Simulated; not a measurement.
## MgO: computed property card

MgO:
```
MgO
1.0
    5.50197     0.00000     0.00000
    0.00000     5.50197     0.00000
    0.00000     0.00000     3.26836
Mg O
4 4
Direct
  0.32089   0.67911   0.00000
  0.67911   0.32089   0.00000
  0.82089   0.82089   0.50000
  0.17911   0.17911   0.50000
  0.31635   0.31635   0.00000
  0.68365   0.68365   0.00000
  0.18365   0.81635   0.50000
  0.81635   0.18365   0.50000
```

Space group P4_2/mnm (No. 136); conventional cell a = 5.502 Å, b = 5.502 Å, c = 3.268 Å, α = 90.00°, β = 90.00°, γ = 90.00°.

Method: DFT-r²SCAN with PAW potentials. The cell and atoms are relaxed at this level. Other levels are named where they apply.

Cell and energy:

- Volume per atom: 12.37 Å³
- Density: 2.71 g/cm³
- Formation energy from the elements (no fitted shifts): -2.80 eV/atom

Electronic structure:

- Band gap: 4.15 eV (smallest direct gap 4.17 eV)
- Valence-band maximum: on the M–Γ line, 84 % of the way from M
- Conduction-band minimum: at Γ
- Electron effective mass: 0.38 mₑ (isotropic)
- Weight of the conduction-edge state by species (Voronoi cells): Mg 51 %, O 49 %
- Hole effective mass: 0.90, 3.1, 7.9 mₑ (principal values)
- Weight of the valence-edge state by species (Voronoi cells): O 93 %, Mg 7 %
- HSE06 gap on the r²SCAN cell: 5.11 eV

Mechanics:

- Bulk modulus (Birch–Murnaghan fit) = 1110 kbar
- Pressure derivative B′ = 2.4
- Elastic constants (relaxed ions, GPa) = C11 = 131, C12 = 100, C13 = 98.7, C33 = 218, C44 = 48.5, C66 = 72.0
- Mechanical stability = stable (all eigenvalues of C positive)
- Hill bulk and shear moduli = 117 and 40.6 GPa
- Young's modulus = 109 GPa
- Poisson's ratio = 0.34
- Debye temperature from the elastic constants = 560 K

Charges:

- Bader charges = Mg +1.73, O -1.73 e

The start of the workflow was typed in or built on a structure type; neither database checked (COD, Materials Project) lists it. It is not the phase usual at ambient conditions (space group No. 225). The cell was relaxed with r²SCAN under the symmetry of its start; its stability against distortions is not shown here. The references are the lowest solids computed at this level, not always the standard phases (solids in place of the gases).

Potentials: the earlier of the program's two PAW sets. The files were generated under PBE; for other functionals the program regenerates the frozen cores, and for LDA and PBEsol the local potential too.
